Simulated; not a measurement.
Rb2O2 in space group Immm (No. 71; Rb on 4i, O on 4g), plane-wave PAW PBE. The conduction-band minimum lies on the Γ–Y0 line, 30 % of the way from Γ, with 2 equivalent valleys. Second derivatives d²E/dk² of the lowest band at one valley (eV·Å²), along Cartesian directions:

| direction | d²E/dk² |
|---|---|
| [100] | 12.36 |
| [010] | 7.998 |
| [001] | 12.84 |
| [110] | 10.18 |
| [101] | 12.60 |
| [011] | 10.42 |

Problem. Find the principal effective masses, the density-of-states mass and the conductivity mass.

Solution. Off-diagonal terms follow from H_xy = H[110] − (H_xx + H_yy)/2, and m*/mₑ = 7.620 eV·Å² over each eigenvalue: 0.59, 0.62, 0.95. One valley's DOS mass (m₁m₂m₃)^(1/3) = 0.70, conductivity mass 3/(Σ 1/mᵢ) = 0.69 mₑ.

Problem. What effective density of states Nc follows at 300 K for parabolic valleys?

Solution. Nc = 2.509e19 × 2 × (0.70)^(3/2) ≈ 2.9e19 cm⁻³.

The workflow started from an entry of the Crystallography Open Database (COD). Its standing as an ambient phase is unchecked. The PBE relaxation kept the symmetry of its start; whether a distortion lowers the energy is not shown. Scalar-relativistic: spin–orbit coupling is off unless named, which matters more the heavier the elements.

Potentials: the later of the program's two PAW sets.

Edges and masses are those of Kohn–Sham bands, whose gap is no quasiparticle gap.
